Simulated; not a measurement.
The cell below belongs to a search over invented structures; it isn't taken from experiment.

Input and command of a plane-wave DFT calculation:

```yaml
crystal:
  lattice:
    - [3.96994998, 0.0, 0.0]
    - [0.0, 3.96994998, 0.0]
    - [0.0, 0.0, 4.41543584]
  atoms:
    - { symbol: V, position: [0.5, 0.5, 0.86587777], spin: 2.0 }
    - { symbol: Cr, position: [0.5, 0.0, 0.60838038], spin: 3.0 }
    - { symbol: Cr, position: [0.0, 0.5, 0.60838038], spin: 3.0 }
    - { symbol: C, position: [0.5, 0.0, 0.09180617] }
    - { symbol: C, position: [0.0, 0.5, 0.09180617] }
basis:
  ecutwfc: 420
kpoints:
  mp_grid: { grid: [4, 4, 4] }
hamiltonian:
  xc: pbe
scf:
  occupations: { method: gaussian, width: 0.1 }
  lower_state_search: "off"
output:
  forces: true
  stress: true
  eigenvalues: true
  populations: true
magnetization:
  spin_polarized: true
relax:
  adjacent_minimum: "off"
  f_tol: 0.04
  max_steps: 70
  cell: { stress_tol: 0.4 }
```

```bash
dft run input.yaml --threads 1 --pin off --max-ram 2560MiB --backend cpu --events-out ev --progress --plain --runs-dir out
```

Processor: Intel(R) Xeon(R) Platinum 8259CL CPU @ 2.50GHz (Skylake/Cascade Lake), 1 thread, on a host shared with other jobs.

Estimate time, memory and problem size.

About 110 s, peak memory 0.44 GiB. It solves 35 bands at 18 k points (after reduction by symmetry) with about 1157 plane waves (on the last cell), in 124 SCF iterations over 8 ionic steps.
